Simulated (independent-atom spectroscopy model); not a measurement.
Simulated microprobe data: single-scattering Monte Carlo (8000 tracks, Dirac elastic cross sections, Joy-Luo stopping), k-ratios against notional pure-element standards, absorption on the way out, no fluorescence or Coster-Kronig feeding. H to Be give no line.

Q: At 20 keV and take-off angle 52.5° a compound of density 7.09 g/cm³ gives the k-ratios Gd Lα 0.310, Al Kα 0.101, Pd Lα 0.413. It holds only these elements. What is its simplest formula?

A: The composition follows by iterating the matrix correction: GdAl₃Pd₂, with mass fractions Gd 34.9 %, Al 17.9 %, Pd 47.2 %. The matrix corrections, mass fraction over k-ratio, are Gd 1.12, Al 1.78, Pd 1.14; the escaping fractions of the generated X-rays are Gd 0.92, Al 0.41, Pd 0.74.

Run: 0.85 s of CPU time on 1 thread of Intel(R) Xeon(R) Processor @ 2.60GHz (shared host), peak memory 0.87 GiB. The time includes the standards where they had not yet been cached.
